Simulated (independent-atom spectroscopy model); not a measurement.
## X-ray reflectivity of Au / Bi₂Se₃ / GaAs / GaP / Si

Simulated: specular X-ray reflectivity by Parratt recursion with Névot-Croce roughness and Henke factors; no beam divergence or background; θ is the grazing angle of incidence, not 2θ. Photon energy 6930.3 eV; layers from the top.

| layer | density (g/cm³) | thickness (nm) | roughness of its top (nm) |
| --- | --- | --- | --- |
| Au | 17.93 | 50 | 0.52 |
| Bi₂Se₃ | 6.48 | 5.31 | 0.81 |
| GaAs | 4.66 | 16.8 | 0.84 |
| GaP | 3.92 | 5.31 | 0.84 |
| Si | 2.33 | substrate | 0.7 |

| θ (°) | log₁₀ R |
| --- | --- |
| 0.06 | -0.01 |
| 0.07 | -0.01 |
| 0.08 | -0.02 |
| 0.09 | -0.02 |
| 0.1 | -0.02 |
| 0.11 | -0.02 |
| 0.12 | -0.02 |
| 0.13 | -0.02 |
| 0.14 | -0.03 |
| 0.15 | -0.03 |
| 0.16 | -0.03 |
| 0.17 | -0.03 |
| 0.18 | -0.04 |
| 0.19 | -0.04 |
| 0.2 | -0.04 |
| 0.21 | -0.04 |
| 0.22 | -0.04 |
| 0.23 | -0.05 |
| 0.24 | -0.05 |
| 0.25 | -0.05 |
| 0.26 | -0.05 |
| 0.27 | -0.06 |
| 0.28 | -0.06 |
| 0.29 | -0.06 |
| 0.3 | -0.06 |
| 0.31 | -0.07 |
| 0.32 | -0.07 |
| 0.33 | -0.07 |
| 0.34 | -0.08 |
| 0.35 | -0.08 |
| 0.36 | -0.08 |
| 0.37 | -0.09 |
| 0.38 | -0.09 |
| 0.39 | -0.09 |
| 0.4 | -0.10 |
| 0.41 | -0.10 |
| 0.42 | -0.11 |
| 0.43 | -0.11 |
| 0.44 | -0.11 |
| 0.45 | -0.12 |
| 0.46 | -0.13 |
| 0.47 | -0.13 |
| 0.48 | -0.14 |
| 0.49 | -0.15 |
| 0.5 | -0.15 |
| 0.51 | -0.16 |
| 0.52 | -0.17 |
| 0.53 | -0.18 |
| 0.54 | -0.19 |
| 0.55 | -0.21 |

Away from its ends the grid shows no minima deeper than 0.02 in log₁₀ R, and log₁₀ R is -0.2 at 0.55°.
